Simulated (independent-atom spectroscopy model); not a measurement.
# X-ray reflectivity of V / MgO

Model calculation of the specular X-ray reflectivity by Parratt recursion with Névot-Croce roughness and Henke factors; no beam divergence or background; θ is the grazing angle of incidence, not 2θ. Photon energy 8047.8 eV; layers from the top.

| layer | density (g/cm³) | thickness (nm) | roughness of its top (nm) |
| --- | --- | --- | --- |
| V | 5.37 | 4.84 | 0.39 |
| MgO | 3.58 | substrate | 0.55 |

(θ (°), log₁₀ R): (0.100, -0.03), (0.150, -0.04), (0.200, -0.06), (0.250, -0.10), (0.300, -0.63), (0.350, -0.96), (0.400, -1.20), (0.450, -1.41), (0.500, -1.60), (0.550, -1.79), (0.600, -1.98), (0.650, -2.18), (0.700, -2.37), (0.750, -2.58), (0.800, -2.79), (0.850, -3.00), (0.900, -3.20), (0.950, -3.38), (1.000, -3.50), (1.050, -3.57), (1.100, -3.61), (1.150, -3.63), (1.200, -3.65), (1.250, -3.68), (1.300, -3.72), (1.350, -3.77), (1.400, -3.84), (1.450, -3.92), (1.500, -4.01), (1.550, -4.12), (1.600, -4.24), (1.650, -4.36), (1.700, -4.50), (1.750, -4.62), (1.800, -4.74), (1.850, -4.84), (1.900, -4.91), (1.950, -4.96), (2.000, -4.99), (2.050, -5.02), (2.100, -5.04), (2.150, -5.07), (2.200, -5.11), (2.250, -5.16), (2.300, -5.22), (2.350, -5.29), (2.400, -5.37), (2.450, -5.46), (2.500, -5.55), (2.550, -5.65), (2.600, -5.75), (2.650, -5.84), (2.700, -5.93), (2.750, -6.01), (2.800, -6.08), (2.850, -6.14), (2.900, -6.19), (2.950, -6.24), (3.000, -6.28), (3.050, -6.33)

The reflectivity stays below one half from 0.3° on. Away from its ends the grid shows no minima deeper than 0.02 in log₁₀ R, and log₁₀ R is -6.3 at 3.05°.
